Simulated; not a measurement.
Mo2NO2:
```
CELL_PARAMETERS angstrom
      3.14346     0.00000     0.00000
     -1.57173     2.72232     0.00000
      0.00000     0.00000    35.00000
ATOMIC_POSITIONS crystal
  O  0.33333 0.66667 0.44118
  Mo 0.66667 0.33333 0.47038
  N  0.00000 0.00000 0.50000
  Mo 0.33333 0.66667 0.52962
  O  0.66667 0.33333 0.55882
```
The run is spin-polarised and ferromagnetic, with small parallel moments on the Mo atoms.
Free-standing layer in the xy plane with vacuum along z and no interaction between images.

In-plane strain on the r²SCAN+D4-relaxed layer, atoms relaxed; DFT-r²SCAN+D4 with PAW potentials. Strained cells keep their symmetry and size, so buckling under compression is not allowed; words on stability below refer to the unstrained layer.

| strain x / y (%) | ΔE (meV/atom) | tension xx (N/m) | tension yy (N/m) | thickness (Å) | work function (eV) |
|---|---|---|---|---|---|
| -4 / -4 | 71.4 | -18.05 | -18.05 | 4.30 | 6.02 |
| -2 / -2 | 17.2 | -8.46 | -8.46 | 4.21 | 6.16 |
| -1 / 0 | -0.4 | 0.71 | -4.38 | 4.14 | 6.23 |
| 0 / 0 | 0.0 | 0.00 | 0.00 | 4.12 | 6.28 |
| 1 / 0 | -0.6 | -1.23 | 5.15 | 4.10 | 6.29 |
| 2 / 2 | 12.8 | 5.50 | 5.50 | 4.02 | 6.48 |
| 4 / 4 | 50.0 | 11.14 | 11.14 | 3.93 | 6.41 |

Space group P-3m1 (M2XT2 MXene (fcc sites)-type). The layer was typed in or built on a layer type; whether it exists free-standing was not checked. Symmetry was held in the r²SCAN+D4 relaxation of the unstrained layer. Strain along x alone lowers the symmetry to C2/m and lets the atoms shift sideways. Both such cells end below the unstrained layer, with a tension xx of the sign opposite to the usual elastic response, so the symmetric layer is not a minimum at this level. These two rows show a distortion and give no elastic constants. Magnetic state: ferromagnetic, not a proven ground state. The moment per Mo changes with strain: about 0.13 μB unstrained, 0.42 μB at 2 / 2 and 0.46 μB at 4 / 4, and none or next to none at -4 / -4 and -1 / 0. Other orbital occupations within this spin state were not tried. No Hubbard U is applied.

Potentials: the later of the program's two PAW sets.
